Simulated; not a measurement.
# Fe: forces and stress

System: Fe in a typed cell, space group Im-3m, 1 atom, 11.33 Å³ an atom.

Lattice in Å, fractional positions:
```yaml
crystal:
  lattice:
    - [-1.41500, 1.41500, 1.41500]
    - [1.41500, -1.41500, 1.41500]
    - [1.41500, 1.41500, -1.41500]
  atoms:
    - { symbol: Fe, position: [0.00000, 0.00000, 0.00000] }
```

Method: PBE, scalar-relativistic, point nuclei, basis target 0.25 meV an atom; all-electron full-potential LAPW. Sampling: 6×6×6 Γ-centred k-points, tetrahedron occupations without corrections. Collinear spin, started from 2.5 μB on the atoms as listed. With so few k-points the values aren't converged over the zone. The magnetic state is the lowest met from this start; another order may lie lower. Atoms are numbered as listed.

Task: What stress does this run give? Where do the moments end?

Result: 
All forces vanish by symmetry or stay under 0.004 eV/Å.

Pressure 2.05 GPa; stress xx yy zz yz xz xy (GPa, compression positive): 2.05 2.05 2.05 0.00 0.00 0.00.

Absolute spin moment 2.31 μB a cell, net 2.17; in the spheres Fe1 2.24.

Run time: the PBE single point behind this took 8 s of wall time on one thread (processor not recorded). Command: `dft run in.yaml --backend cpu --pin off --plain --threads 1 --events-out e.ndjson --runs-dir o`. The host was shared with other jobs. The program was a development build.
